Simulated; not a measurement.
An input:

Input:
```yaml
crystal:
  lattice:
    - [1.9815342274, 1.1440393196, 6.4584037858]
    - [-1.9815342274, 1.1440393196, 6.4584037858]
    - [0.0, -2.2880786393, 6.4584037858]
  atoms:
    - { symbol: Si, position: [0.9390687716, 0.9390687716, 0.9390687716] }
    - { symbol: Si, position: [0.0609312284, 0.0609312284, 0.0609312284] }
    - { symbol: Ge, position: [0.435720254, 0.435720254, 0.435720254] }
    - { symbol: Ge, position: [0.564279746, 0.564279746, 0.564279746] }
kpoints:
  mp_grid: { grid: [8, 8, 8] }
basis: { xc_grid: 2 }
hamiltonian:
  xc: pbe
  pseudopotentials: { kind: paw }
scf:
  occupations: { method: gaussian, width: 0.01 }
relax:
  f_tol: 0.01
  max_steps: 60
  cell: { stress_tol: 0.008 }
output: { eigenvalues: true }
```

How many symmetry operations and irreducible k-points will the run report?

12 operations, 65 of 512 k-points.

With a cutoff of 420 eV, how many plane waves at Γ?

1731.

It took around 30 core-seconds (rough) on shared server cores.

Space group R-3m. The start of the workflow was typed in or built on a structure type; neither database checked (COD, Materials Project) lists it. Whether it is the stable phase at ambient conditions was not checked. The cell was relaxed with PBE under the symmetry of its start; whether a distortion lowers the energy is not shown.

Potentials: the later of the program's two PAW sets.

The program is a plane-wave DFT code.
